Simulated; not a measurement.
The relaxed structure here is a generated cell of BP: the first start was made by placing the elements on the sites of a structure type, and the end was not matched to a known phase here, so it may be hypothetical. Known forms of BP include space group No. 216.

The end point of a relaxation of BP. Space group Fm-3m (No. 225), rock salt type. Level of theory: PBE (plane waves to 420 eV, PAW, scalar-relativistic).

```cif
data_B4P4
_chemical_formula_sum 'P4 B4'
_space_group_name_H-M_alt 'Fm-3m'
_space_group_IT_number 225
_space_group_name_Hall '-F 4 2 3'
_cell_length_a 4.32050
_cell_length_b 4.32050
_cell_length_c 4.32050
_cell_angle_alpha 90.000
_cell_angle_beta 90.000
_cell_angle_gamma 90.000
loop_
_atom_site_label
_atom_site_type_symbol
_atom_site_symmetry_multiplicity
_atom_site_Wyckoff_symbol
_atom_site_fract_x
_atom_site_fract_y
_atom_site_fract_z
_atom_site_occupancy
P1 P 4 b 0.50000 0.50000 0.50000 1
B1 B 4 a 0.00000 0.00000 0.00000 1
```
(The calculation used a cell of 2 atoms; values per cell refer to that cell.)

```json
{
 "volume_per_atom": "10.08 Å³",
 "density": "3.44 g/cm³",
 "band_gap": "no gap (metallic)",
 "Density of states at the Fermi level": "about 0.32 states/eV/atom (0.05 eV Fermi–Dirac broadening, 18×18×18 k-mesh)",
 "shortest_distances": "B–P 2.16 Å; P–P 3.06 Å; B–B 3.06 Å",
 "k-mesh": "18×18×18"
}
```

Band energies at high-symmetry points (eV from the Fermi level; labels of this space group; no spin-orbit coupling), from −5 eV up to 2.3 eV:

| point | energies |
|---|---|
| Γ | 0.00 0.00 0.00 |
| X | -4.25 -4.25 -2.82 |
| U | -3.34 -0.37 |
| K | -3.34 -0.37 |
| L | 0.65 0.65 1.16 1.16 |
| W | – |

No spin polarisation in the result.

The run could not lose the symmetry of its start: the end is stationary, and may be a saddle point rather than a minimum.
